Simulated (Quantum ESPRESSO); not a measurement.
Li2AlBH8, space group P3m1 (No. 156):

```
CELL_PARAMETERS angstrom
      4.56952     0.00000     0.00000
     -2.28476     3.95732     0.00000
      0.00000     0.00000     8.23532
ATOMIC_POSITIONS crystal
  Li 0.33333 0.66667 0.10630
  Li 0.66667 0.33333 0.66691
  Al 0.33333 0.66667 0.52257
  B  0.66667 0.33333 0.03246
  H  0.33333 0.66667 0.32689
  H  0.66667 0.33333 0.88390
  H  0.14734 0.29467 0.60252
  H  0.81359 0.18641 0.08111
  H  0.70533 0.85266 0.60252
  H  0.81359 0.62717 0.08111
  H  0.14734 0.85266 0.60252
  H  0.37283 0.18641 0.08111
```
The cell was made here from a computed Materials Project entry: one of 2 B replaced by Al, cell and atoms relaxed (PBE without dispersion, pw.x of a modified build of Quantum ESPRESSO, symmetry kept). The parent is LiBH4 in P6₃mc; whether this form has been observed was not checked. The swapped cell is a model, not a known phase. Stability against distortions was not tested.

```
site  Wyckoff letter  site symmetry
----  --------------  -------------
Li1                b             3m
Li2                c             3m
Al                 b             3m
B                  c             3m
H1                 b             3m
H2                 c             3m
H3                 d              m
H4                 d              m
```

Cores are frozen. Against all-electron runs on small test molecules, this scheme's |Vzz| missed by −7 % on Al, +19 % on B, −3 to +1 % on H.

Q: Where does symmetry force the field gradient to vanish or to be axial, and what does a PBE PAW density (pw.x of Quantum ESPRESSO, JTH datasets) with the all-electron reconstruction of Petrilli and co-workers give?

A: 
```tsv
site	by symmetry	Vzz (a.u.)	η_Q
Li1	axial, η = 0 (an axis of order 3 or more)	under 0.02	–
Li2	axial, η = 0 (an axis of order 3 or more)	under 0.02	–
Al	axial, η = 0 (an axis of order 3 or more)	0.062	0.00
B	axial, η = 0 (an axis of order 3 or more)	0.035	0.00
H1	axial, η = 0 (an axis of order 3 or more)	0.133	0.00
H2	axial, η = 0 (an axis of order 3 or more)	0.229	0.00
H3	η is free	0.090	0.09
H4	η is free	0.174	0.11
```
